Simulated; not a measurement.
An input (plane waves, PAW) for PaSi2 (AlB2-type structure) that has something wrong with it:

```yaml
crystal:
  lattice:
    - [4.050202726916, 2.886749527274e-11, 0.0]
    - [-2.025101363483, 3.507578451972, 0.0]
    - [0.0, 0.0, 3.9280530309]
  atoms:
    - { symbol: Pa, position: [0.0, 0.0, 0.0], spin: 2.0 }
    - { symbol: Si, position: [0.3333333333333, 0.6666666666667, 0.5] }
    - { symbol: Si, position: [0.6666666666667, 0.3333333333333, 0.5] }
basis:
  ecutwfc: 420
  ecutrho_ratio: 4
kpoints:
  mp_grid: { grid: [10, 10, 10] }
hamiltonian:
  xc: pbe
scf:
  occupations: { method: gaussian, width: 0.05 }
  mixing_beta: 60
  max_iter: 75
output:
  forces: true
  stress: true
magnetization:
  spin_polarized: true
```

Launched as:
```sh
dft run input.yaml --threads 2 --pin off --max-ram 3072MiB --backend cpu --events-out ev --progress --plain --runs-dir out
```

Question: What is wrong with it?

Answer: A keyword of another program. Against the sound input: scf.mixing_beta: 60 (the cap on iterations is only a precaution).

What the program printed:

```
Error: YAML parse error: error: line 19 column 3: unknown field `mixing_beta`, expected one of max_iter, algorithm, n_extra_bands, self_checks, convergence, lower_state_search, omitted_lower_state_checks, lower_solution_reach, mixing, occupations, eigensolver, initial_density, exx
  --> <input>:19:3
   |
```

The input was refused before any iteration.  The run before the change (PBE, 420 eV, 10×10×10 mesh) gave:

| run | P (GPa) | gap on the mesh (eV) | cell moment (μB) | largest force component (eV/Å) |
| --- | --- | --- | --- | --- |
| sound | 0.0 | metal | 0.00 | 0.000 |

The two runs also differ in their start: the sound one had the moments 0.05, 0.00, 0.00 μB typed, and went on from the state of an earlier run.

The structure was built from a prototype; whether the compound forms in it isn't claimed.

Of that run: The run wasn't fully tested for a lower electronic state.
